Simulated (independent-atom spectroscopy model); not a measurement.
k-ratios are calculated against notional pure-element standards by Monte Carlo with 8000 tracks; absorption is included, secondary fluorescence is not, and H to Be give no line.

Question: At 20 keV and take-off angle 40° a compound of density 6.97 g/cm³ gives the k-ratios La Lα 0.709, Pd Lα 0.224. It holds only these elements. What is its simplest formula?

Answer: The composition follows by iterating the matrix correction: La₇Pd₃, with mass fractions La 75.3 %, Pd 24.7 %. The matrix corrections, mass fraction over k-ratio, are La 1.06, Pd 1.10; the escaping fractions of the generated X-rays are La 0.85, Pd 0.70.

Run: 1.1 s of CPU time on 1 thread of Intel(R) Xeon(R) Processor @ 2.60GHz (shared host), peak memory 0.87 GiB. The time includes the standards where they had not yet been cached.
